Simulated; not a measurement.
Property card for SiS$_{2}$

SiS2:
```
SiS2
1.0
   -2.70675     4.77539     2.76340
    2.70675    -4.77539     2.76340
    2.70675     4.77539    -2.76340
S Si
4 2
Direct
  0.11940   0.21679   0.33620
  0.88060   0.78321   0.66380
  0.61940   0.28321   0.90261
  0.38060   0.71679   0.09739
  0.75000   0.75000   0.00000
  0.25000   0.25000   0.00000
```

Space group Ibam (No. 72); conventional cell a = 5.4135 Å, b = 9.5508 Å, c = 5.5268 Å, α = 90.00°, β = 90.00°, γ = 90.00°.

Method: PBE+D3(BJ) (plane waves, PAW). Geometry: relaxed at this level of theory. Other levels are named where they apply.

**Cell and energy**

```json
{
 "volume_per_atom": "23.81 Å³",
 "density": "2.14 g/cm³",
 "Formation energy from the elements (no fitted shifts)": "-0.66 eV/atom"
}
```

**Electronic structure**

```json
{
  "band_gap": "2.61 eV (indirect)",
  "valence_band_maximum": "on the Σ0–Γ line, 18 % of the way from Σ0 (k = 0.271, -0.271, -0.271 in fractions of the reciprocal vectors)",
  "conduction_band_minimum": "on the G0–X line, 62 % of the way from G0 (k = 0.438, 0.438, -0.438 in fractions of the reciprocal vectors) (2 equivalent valleys)",
  "smallest_direct_gap_on_the_standard_path": "2.98 eV",
  "electron_effective_mass": "0.69, 0.75, 2.0 mₑ (principal values)",
  "hole_effective_mass": "1.1, 1.3, 3.1 mₑ (principal values)",
  "HSE06 gap on the PBE+D3(BJ) cell": "3.71 eV"
}
```

**Mechanics**

```json
{
 "Bulk modulus (Birch–Murnaghan fit)": "12.0 GPa",
 "Pressure derivative B′": "8.2",
 "Elastic constants (relaxed ions, GPa)": "C11 = 15.5, C22 = 14.2, C33 = 132, C12 = 11.7, C13 = -1.8, C23 = 3.2, C44 = 4.3, C55 = 0.7, C66 = 11.4",
 "mechanical_stability": "marginal (the smallest eigenvalue of C is near zero)"
}
```

**Dielectric response**

```json
{
 "Electronic dielectric constant ε∞ (DFPT)": "3.67 (xx), 3.86 (yy), 5.31 (zz)",
 "Static dielectric constant ε0 (ions relaxed, cell fixed)": "3.95 (xx), 4.15 (yy), 8.40 (zz)",
 "Born charges (a third of the trace)": "S -1.19, Si +2.39 e"
}
```

**Phonons**

```json
{
  "Highest zone-centre frequency (without LO–TO term)": "612 cm⁻¹",
  "zone_centre_stability": "no imaginary mode at Γ",
  "dynamical_stability_on_the_path": "stable (no imaginary branch)",
  "zero_point_energy": "55.1 meV/atom",
  "Vibrational entropy at 300 K": "26.0 J/(K·mol of atoms)"
}
```

**Charges**

```json
{
 "bader_charges": "S -1.28, Si +2.56 e"
}
```

The PBE+D3(BJ) relaxation kept the symmetry of its start. The references are the lowest solids computed at this level, not always the standard phases.

Potentials: the later of the program's two PAW sets.
